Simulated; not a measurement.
**Stress against strain in Sn**

```xyz
2
Lattice="0.0000 3.2456 3.2456 3.2456 0.0000 3.2456 3.2456 3.2456 0.0000" Properties=species:S:1:pos:R:3 pbc="T T T"
Sn    3.2456    3.2456    3.2456
Sn    4.8684    4.8684    4.8684
```

Atoms are numbered in the order listed.

The cell is COD entry 9008568, as deposited and not checked against the literature; nothing was relaxed.

Spin–orbit coupling is left out, though it moves levels of the heavy atoms by tenths of an eV or more.

All numbers below come from DFT, LDA, all-electron LAPW, scalar-relativistic.

Numerical set-up: a Γ-centred 9×9×9 k mesh, Fermi–Dirac smearing of 0.03 eV, basis error target 0.25 meV/atom, no spin polarisation.

The strain is applied along the Cartesian axes of the cell as listed (the other components stay zero). Fractional coordinates are held (clamped ions).

σ is the change of stress from the unstrained cell, whose pressure is -0.35 GPa (positive in compression); in σ tension is positive, so slopes are stress–strain coefficients at that pressure. In a metal the k mesh adds noise.

Only quantities that a quadratic follows smoothly over the whole series are listed; rougher ones are left out.

```
    εzz  σzz (GPa)  σxx (GPa)
-0.0300      -2.02      -1.10
-0.0200      -1.32      -0.70
-0.0100      -0.64      -0.34
 0.0000       0.00       0.00
 0.0200       1.18       0.60
 0.0300       1.73       0.87
```

Q: Fit the series and read off the stiffness at zero strain.

A: Least-squares fits y = p0 + p1 x + p2 x² to the rows give σzz (GPa): p1 = 62.5, p2 = -160; σxx (GPa): p1 = 32.7, p2 = -130. So C11 = 62 GPa and C12 = 33 GPa, which gives B = (C11 + 2 C12)/3 = 43 GPa.

Q: One run, at εzz = 0.0100, is withheld. Predict its row.

A: The fits give 0.61, 0.32; the run gave 0.60, 0.31.

Cost: 7 timed runs behind this (inputs of 2 atoms) needed 39 to 45 s of wall time each (median 40 s), on one thread of Arm Neoverse V1 or Arm Neoverse V2. Launch command: `dft run input.yaml --threads 1 --pin off --max-ram 3072MiB --backend cpu --events-out ev --progress --plain --runs-dir out`. The hosts were shared, so the times are rough. The program was a development build.
